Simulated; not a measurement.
Sb:
```yaml
crystal:
  lattice:
    - [2.18743, 1.26291, 3.84599]
    - [-2.18743, 1.26291, 3.84599]
    - [0.00000, -2.52582, 3.84599]
  atoms:
    - { symbol: Sb, position: [0.23267, 0.23267, 0.23267] }
    - { symbol: Sb, position: [0.76733, 0.76733, 0.76733] }
```

Relaxed with PBE. Special points in fractions of this cell's reciprocal vectors: Γ (0.000, 0.000, 0.000); T (0.500, 0.500, 0.500); H2 (0.761, 0.239, 0.500); H0 (0.500, -0.239, 0.239); L (0.500, 0.000, 0.000); S0 (0.369, -0.369, 0.000); S2 (0.631, 0.000, 0.369); F (0.500, 0.000, 0.500).

Q: List the band energies nearest the Fermi level at these points for PBE in a plane-wave PAW code.

A: In eV from the Fermi level; about four levels below and three above (degenerate sets whole), none deeper than 8.9 eV; points with the same levels are listed once.

```csv
k,below,above
Γ,-5.13 -2.00 -1.73 -1.73,1.93 2.54 2.54
T,-8.76 -1.29 -1.29 -0.57,0.21 0.21 1.02
H2,-4.72 -4.57 -0.82,0.67 4.50 4.56
L,-1.92 -1.84 -0.33 -0.26,0.18 0.58 7.42
S0,-5.00 -3.01 -2.84,2.65 2.92 4.21
F,-8.00 -5.15 -3.56 -3.47,1.62 4.61 5.28
```

Space group R-3m (A7 (α-As type)). The PBE relaxation kept the symmetry of its start. The Fermi level of a semimetal is unsure by some 0.05 eV on such meshes. Scalar-relativistic: spin–orbit coupling is off unless named, which matters more the heavier the elements.

Potentials: the later of the program's two PAW sets.
